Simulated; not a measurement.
BeSnN2 in space group R-3m (No. 166; Sn on 3b, Be on 3a, N on 6c) at seven volumes, DFT-PBE with PAW potentials, shape and atoms relaxed at each. One row is withheld.

```csv
V (Å³/atom),P (GPa),gap on the k-mesh (eV)
11.530,16.27,1.85
11.910,9.95,1.64
12.290,?,?
12.670,0.01,1.23
13.050,-3.87,1.04
13.430,-7.16,0.86
13.811,-9.92,0.69
```

Task: Fit the shown pressures and predict the withheld one.

Result: Third-order Birch–Murnaghan: P = (3/2)B₀(x^(7/2) − x^(5/2))[1 + (3/4)(B′ − 4)(x − 1)] with x = (V₀/V)^(2/3). Least squares on the six rows gives V₀ = 12.670 Å³/atom, B₀ = 139.7 GPa, B′ = 4.47. At V = 12.290, x = 1.0205 and P = 4.55 GPa. The run itself gave 4.57 GPa.

Task: Do the same for the gap.

Result: A parabola in y = ln(V/V₀) gives E_g = 1.23 + (-6.4)y + (2)y² eV; at y = -0.0305 that is 1.43 eV. The run gave 1.43 eV.

The start of the workflow was typed in or built on a structure type; neither database checked (COD, Materials Project) lists it. Its standing as an ambient phase is unchecked. Symmetry was held in the PBE relaxation; whether a distortion lowers the energy is not shown. Scalar-relativistic: spin–orbit coupling is off unless named, which matters more the heavier the elements.

Potentials: the later of the program's two PAW sets.
